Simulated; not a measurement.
AlN:
```cif
data_Al2N2
_chemical_formula_sum 'Al2 N2'
_space_group_name_H-M_alt 'P63/mmc'
_space_group_IT_number 194
_space_group_name_Hall '-P 6c 2c'
_cell_length_a 2.82543
_cell_length_b 2.82543
_cell_length_c 4.83562
_cell_angle_alpha 90.000
_cell_angle_beta 90.000
_cell_angle_gamma 120.000
loop_
_atom_site_label
_atom_site_type_symbol
_atom_site_symmetry_multiplicity
_atom_site_Wyckoff_symbol
_atom_site_fract_x
_atom_site_fract_y
_atom_site_fract_z
_atom_site_occupancy
Al1 Al 2 a 0.00000 0.00000 0.00000 1
N1 N 2 c 0.33333 0.66667 0.25000 1
```

Relaxed at zero pressure with the unnamed program at the HSE06 level (PAW).

The volume is lowered by 9 % and shape and atoms relax at that volume. What pressure results, and how do the axes share the change?

30.4 GPa; a -3.2 %, b -3.2 %, c -2.8 %; the energy rises by 66 meV/atom.

The new structure:


Space group P6₃/mmc (No. 194); a = b = 2.7340 Å, c = 4.6996 Å, α = β = 90.00°, γ = 120.00°

| atom | site | symmetry | x | y | z |
|---|---|---|---|---|---|
| Al | 2a | -3m. | 0.0000 | 0.0000 | 0.0000 |
| N | 2c | -6m2 | 0.3333 | 0.6667 | 0.2500 |

The phase is kept; no other phase was compared at this pressure.

Space group P6_3/mmc (NiAs type). The cell is a constructed one: a structure type filled with these elements; the Crystallography Open Database copy checked does not list it. It is not the phase usual at ambient conditions (wurtzite, space group No. 186). The HSE06 relaxation kept the symmetry of its start; whether a distortion lowers the energy is not shown.

Potentials: the later of the program's two PAW sets.
